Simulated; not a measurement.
All-electron single point on IO3

Structure: IO₃ in a generated model structure, strained or displaced out of its symmetry, 4 atoms, 17.61 Å³ an atom.

```xyz
4
Lattice="4.1075 0.0534 0.1183 0.0534 4.1849 0.1301 0.1183 0.1301 4.1049" Properties=species:S:1:pos:R:3 pbc="T T T"
I     0.3840    2.5446    2.1939
O     2.3694    2.4131    2.3048
O     0.1354    4.6587    2.2968
O     0.4081    2.4354    4.8004
```

Calculated by all-electron LAPW (development build of 0.2): PBE, scalar-relativistic, point nuclei, basis target 0.0025 meV an atom. Sampling: 2×2×2 (shift 0.5, 0.5, 0.5) k-points, Fermi–Dirac smearing of 0.15 eV. No spin polarisation. This is a sparse mesh, and the values belong to it. The cell may be magnetic, which this run leaves out. Atoms are numbered as listed.

**Question.** Predict forces, stress and pressure.

**Answer.** 
Forces (eV/Å): I1 (0.825, 2.585, 20.807); O2 (-0.500, 0.349, 0.377); O3 (0.401, -0.980, 0.603); O4 (-0.726, -1.954, -21.788).

Pressure 25.20 GPa; stress xx yy zz yz xz xy (GPa, compression positive): -1.52 -2.58 79.69 6.48 2.74 0.04.

The PBE single point behind this (4 atoms in its input) took 5.3 min of wall time on one thread (processor not recorded). The command was `dft run in.yaml --backend cpu --pin off --plain --threads 1 --events-out e.ndjson --runs-dir o`. The host was shared with other jobs.
